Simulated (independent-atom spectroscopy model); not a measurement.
Calculated: angle-resolved photoelectron peak ratio of a uniform film on a substrate, with effective attenuation lengths from TPP-2M inelastic mean free paths (nominal band gaps) corrected for elastic scattering by the single-scattering albedo, Dirac-Hartree-Slater cross sections, magic-angle geometry in the dipole approximation. Angles are from the surface normal. Film InP (4.64 g/cm³) on SiC (3.21 g/cm³), photon energy 5414.7 eV, peaks In 2p3/2 (film) and Si 1s (substrate).

Attenuation lengths: 3.03 nm for the film peak in the film, 5.86 nm for the substrate peak in the film and 5.94 nm in the substrate.

**Question.** The model is R = R∞·[1 − exp(−d/(L_f cos θ))]/exp(−d/(L_s cos θ)), with L_f and L_s the lengths of the film and substrate peaks in the film, and R∞ = 1.244 the ratio of the two bulk signals. How thick is the film?

```csv
emission angle (°),film/substrate ratio
0,1.07
10,1.09
20,1.14
30,1.25
40,1.43
45,1.57
50,1.75
55,2.00
```

**Answer.** d = 2.5 nm. At normal emission 1 − exp(−d/L_f) = 0.562 and exp(−d/L_s) = 0.653, which gives R ≈ 1.07.
